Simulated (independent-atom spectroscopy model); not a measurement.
# X-ray reflectivity of MgO / Si

Model calculation of the specular X-ray reflectivity by Parratt recursion with Névot-Croce roughness and Henke factors; no beam divergence or background; θ is the grazing angle of incidence, not 2θ. Photon energy 17479.3 eV; layers from the top.

```tsv
layer	density (g/cm³)	thickness (nm)	roughness of its top (nm)
MgO	3.4	6.61	0.37
Si	2.33	substrate	0.65
```

| θ (°) | log₁₀ R |
| --- | --- |
| 0.1 | -0.01 |
| 0.15 | -1.01 |
| 0.2 | -1.62 |
| 0.25 | -2.25 |
| 0.3 | -2.93 |
| 0.35 | -3.28 |
| 0.4 | -3.28 |
| 0.45 | -3.37 |
| 0.5 | -3.59 |
| 0.55 | -3.93 |
| 0.6 | -4.29 |
| 0.65 | -4.46 |
| 0.7 | -4.48 |
| 0.75 | -4.55 |
| 0.8 | -4.71 |
| 0.85 | -4.95 |
| 0.9 | -5.19 |
| 0.95 | -5.34 |
| 1 | -5.41 |
| 1.05 | -5.50 |
| 1.1 | -5.64 |
| 1.15 | -5.82 |
| 1.2 | -6.00 |
| 1.25 | -6.15 |
| 1.3 | -6.26 |
| 1.35 | -6.38 |
| 1.4 | -6.52 |
| 1.45 | -6.67 |
| 1.5 | -6.83 |
| 1.55 | -6.98 |
| 1.6 | -7.11 |
| 1.65 | -7.25 |
| 1.7 | -7.40 |
| 1.75 | -7.55 |
| 1.8 | -7.70 |
| 1.85 | -7.86 |
| 1.9 | -8.01 |
| 1.95 | -8.16 |
| 2 | -8.32 |
| 2.05 | -8.47 |

The reflectivity stays below one half from 0.15° on. Away from its ends the grid shows no minima deeper than 0.02 in log₁₀ R, and log₁₀ R is -8.5 at 2.05°.
